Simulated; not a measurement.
The cell whose phonons are given is a generated cell of TiC: the first start was made by placing the elements on the sites of a structure type, and the end was not matched to a known phase here, so it may be hypothetical. Known forms of TiC include space group No. 225.

Phonons of a relaxed structure of TiC by density-functional perturbation theory (low response-accuracy setting, no LO–TO term) at Γ and zone-boundary points with q components 0 or ½ of the primitive reciprocal vectors. Computed with PBE (plane waves to 420 eV, PAW, scalar-relativistic). Γ-centred k-mesh 10×16×18, Fermi–Dirac smearing 0.05 eV. The values are rounded to 5 cm⁻¹; in metals and narrow-gap cells they move by 10 % and more with mesh and smearing.

```
TiC
1.0
    5.38304     0.00000     0.00000
    0.00000     2.90118     0.00000
    0.00000     0.00000     2.79111
Ti C
2 2
Cartesian
  1.34576   0.00000   0.66484
  4.03728   0.00000   2.12627
  2.69152   1.45059   1.39555
  0.00000   1.45059   1.39555
```

Space group Pmma (No. 51).

```json
[
 {"q": "Γ", "wavenumbers (cm⁻¹; i marks imaginary)": "120i, 0 (×3), 180, 230, 340, 405, 465, 475, 535, 730"},
 {"q": "X (½, 0, 0)", "wavenumbers (cm⁻¹; i marks imaginary)": "90 (×2), 135 (×2), 260 (×2), 295 (×2), 520 (×2), 655 (×2)"},
 {"q": "Y (0, ½, 0)", "wavenumbers (cm⁻¹; i marks imaginary)": "185i, 170i, 140, 170, 195, 305, 310, 400, 570, 620, 645, 725"},
 {"q": "S (½, ½, 0)", "wavenumbers (cm⁻¹; i marks imaginary)": "170i (×2), 165 (×2), 265 (×2), 350 (×2), 610 (×2), 675 (×2)"}
]
```

It is dynamically unstable: imaginary modes at Γ (120i cm⁻¹), Y (0, ½, 0) (185i cm⁻¹), S (½, ½, 0) (170i cm⁻¹).

Following the mode at Y (0, ½, 0): The pattern moves Ti by 0.00, C by 1.00 (largest amplitude of each element, relative to the largest of all) and lowers the symmetry to Pbcm (No. 57) in a cell of 8 atoms. On relaxation it does not go back: it reaches P6₃/mmc (No. 194), NiAs type, 0.36 eV/atom below the parent; volume -1.1 %.

```cif
data_C2Ti2
_chemical_formula_sum 'Ti2 C2'
_space_group_name_H-M_alt 'P63/mmc'
_space_group_IT_number 194
_space_group_name_Hall '-P 6c 2c'
_cell_length_a 3.04132
_cell_length_b 3.04132
_cell_length_c 5.38111
_cell_angle_alpha 90.000
_cell_angle_beta 90.000
_cell_angle_gamma 120.000
loop_
_atom_site_label
_atom_site_type_symbol
_atom_site_symmetry_multiplicity
_atom_site_Wyckoff_symbol
_atom_site_fract_x
_atom_site_fract_y
_atom_site_fract_z
_atom_site_occupancy
Ti1 Ti 2 a 0.00000 0.00000 0.00000 1
C1 C 2 d 0.66667 0.33333 0.25000 1
```

Following the mode at S (½, ½, 0) (one member of a degenerate set): The pattern moves Ti by 0.01, C by 1.00 (largest amplitude of each element, relative to the largest of all) and lowers the symmetry to Cm (No. 8) in a cell of 8 atoms. On relaxation it does not go back: it reaches Cmmm (No. 65), 0.47 eV/atom below the parent; volume -1.4 %.

TiC is modelled in the orthorhombic space group Cmmm (No. 65), Pearson symbol oS16. Lattice parameters: a = 5.473 Å, b = 10.021 Å, c = 3.134 Å, α = 90.00°, β = 90.00°, γ = 90.00°. Ti1 on 4f sees 6 C at 2.227–2.269 Å and 2 Ti at 2.737 Å and 4 Ti at 2.955 Å and 2 Ti at 3.134 Å. Ti2 on 4g sees 6 C at 2.111–2.204 Å and 2 Ti at 2.715–2.758 Å and 4 Ti at 2.955 Å and 2 Ti at 3.134 Å. C1 on 4j is coordinated by 1 C at 1.497 Å and 6 Ti at 2.204–2.227 Å. C2 on 4i sees 2 Ti at 2.111 Å and 4 Ti at 2.269 Å (trigonal prismatic). (Neighbours: up to the widest gap in distance over summed covalent radii, below 1.35, at either atom; far metal-metal contacts left out.)
(The calculation used a cell of 8 atoms; values per cell refer to that cell.)

All runs were done without spin polarisation, so magnetic order was not tested.
